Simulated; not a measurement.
Clean, relaxed (111) surface of GaN, space group F-43m (No. 216) (top face towards +c; atoms held fixed, by place in the list: 1, 2, 3):

```yaml
crystal:
  lattice:
    - [3.18073, 0.00000, 0.00000]
    - [-1.59036, 2.75459, 0.00000]
    - [0.00000, 0.00000, 22.84337]
  atoms:
    - { symbol: N, position: [0.00000, 0.00000, 0.37210] }
    - { symbol: Ga, position: [0.33333, 0.66667, 0.40052] }
    - { symbol: N, position: [0.33333, 0.66667, 0.48579] }
    - { symbol: Ga, position: [0.66667, 0.33333, 0.50930] }
    - { symbol: N, position: [0.66667, 0.33333, 0.60174] }
    - { symbol: Ga, position: [0.00000, 0.00000, 0.62490] }
```

All numbers below come from DFT PBEsol, scalar-relativistic, plane waves, PAW. Cutoff 420 eV; k points 9×9×1 on the computed 6-atom cell (Γ-centred); Gaussian smearing, width 0.05 eV; no spin polarisation. The cell repeats along c with a dipole correction in the vacuum.

With the adsorbate the run is spin-polarised, so any moments that the slab's own atoms take up count into E_ads.

CH is adsorbed on the top face, one adsorbate per 8.8 Å², and relaxed from 3 starting sites (fractions of a and b). E_ads counts from the clean slab and the free adsorbate (spin-polarised where it has unpaired electrons); negative means bound. Heights count from the highest slab atom after relaxation. Δφ is the top face's. Δp counts per cell along +c. Bonded neighbours lie within 1.25 times the sum of covalent radii (1.35 for H) and, on that scale, within 12 % of the closest. With the adsorbate the cell is lengthened along c to keep the vacuum.

```json
{"start": "top (Ga) at (0.00, 0.00)", "ends at": "(0.00, 0.00), 1 bonded neighbour (Ga)", "E_ads (eV)": "-3.95", "height (Å)": "1.95", "shortest contact": "C–Ga 1.95 Å", "Δφ (eV)": "+0.33", "Δp (e·Å)": "-0.071", "whole?": "yes"}
{"start": "hollow (N-N-N) at (0.33, 0.67)", "ends at": "(0.33, 0.67), 3 bonded neighbours (Ga)", "E_ads (eV)": "-3.88", "height (Å)": "1.32", "shortest contact": "C–Ga 2.26 Å", "Δφ (eV)": "+0.94", "Δp (e·Å)": "-0.111", "whole?": "yes"}
{"start": "bridge (N-N) at (0.17, 0.33)", "ends at": "(0.00, 0.00), 1 bonded neighbour (Ga)", "E_ads (eV)": "-3.95", "height (Å)": "1.95", "shortest contact": "C–Ga 1.95 Å", "Δφ (eV)": "+0.34", "Δp (e·Å)": "-0.071", "whole?": "yes"}
```


Each end is the local minimum or symmetric point that its start leads to. This ideal cut is polar: the work functions of its two faces differ by 4.2 eV. Real polar faces reconstruct or get covered, and then bind electron donors or acceptors far more weakly. The slab is only 5.8 Å thick, so the energies aren't converged with thickness.

For at least one of the starts the bottom face's work function also shifts by over 0.1 eV: the slab is too thin to screen the adsorbate, so the work functions aren't converged with thickness.

The ends differ in their magnetic moment (0.6, 1.0, 0.6 μB a cell), so part of the order can come from the spin state that each run reached.

Spin polarisation was left out for GaN (a zero moment there is imposed), and a magnetic state may lie lower.

The reference crystal is the zinc-blende form of GaN, which isn't its usual structure.

Wall times, where recorded: PBEsol cell relaxation (2 atoms), 3.1 s on 2 threads; PBEsol relaxation (5 runs, 2 to 8 atoms), 28 s to 9.6 min each on one thread. They ran on Intel Xeon 6975P-C (Granite Rapids) or Intel Xeon Platinum 8259CL (Skylake/Cascade Lake), where recorded. Launch command of the longest: `dft run input.yaml --threads 1 --pin off --max-ram 2560MiB --backend cpu --events-out ev --progress --plain --runs-dir out`. The times give a sense of scale, and aren't a controlled comparison. Some hosts were shared, and the program was a development build.
